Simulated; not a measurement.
## Zone-centre phonons of Pt₃Pb: input and output

Theory: DFT PBEsol, scalar-relativistic, plane waves, PAW.

Launched with:
```bash
dft run input.yaml --threads 1 --pin off --max-ram 3072MiB --backend cpu --events-out ev --progress --plain --runs-dir out
```

Input (bare energies are in eV):
```yaml
crystal:
  lattice:
    - [4.0689234676, 0.0, 0.0]
    - [0.0, 4.0689234676, 0.0]
    - [0.0, 0.0, 4.0689234676]
  atoms:
    - { symbol: Pt, position: [0.0, 0.5, 0.5] }
    - { symbol: Pt, position: [0.5, 0.0, 0.5] }
    - { symbol: Pt, position: [0.5, 0.5, 0.0] }
    - { symbol: Pb, position: [0.0, 0.0, 0.0] }
basis:
  ecutwfc: 420
kpoints:
  mp_grid: { grid: [10, 10, 10] }
hamiltonian:
  xc: pbesol
scf:
  occupations: { method: fermi_dirac, width: 0.15 }
output:
  eigenvalues: true
phonons:
  method: dfpt
  eigenvectors: true
```

The end of the output:
```
--- Phonons (Γ-DFPT): 3 representative perturbations + reference, on 216 of 1000 k-points (Σ response iterations 9) ---
  k mesh reduced under 8 symmetry operations, with k and −k counted as one. Each operation leaves every solved displacement unchanged or reverses it
  ASR residual: 4.086e-4 → 0.000e0 eV/Å²; symmetrization residual: 1.506e-5 eV/Å²
  ASR residual per site (eV/Å²): 4.09e-4 4.09e-4 4.09e-4 1.35e-5
  Γ frequencies (cm⁻¹): 0.00 0.00 0.00 84.52 84.52 84.52 85.88 85.88 85.88 156.73 156.73 156.73
  non-analytic LO–TO correction: not included (Born effective charges unavailable; polar crystals: no LO–TO splitting at Γ)
```


In a metal, frequencies and elastic constants depend on the k mesh and the smearing, soft modes and shear constants most. Spin–orbit coupling is left out, which can shift energies with elements as heavy as these.

A run of the PBEsol phonon calculation behind this took 3.5 min of wall time on one thread of Arm Neoverse V2, with a peak memory of 1.9 GiB. The host was shared with other jobs. The program was a development build.
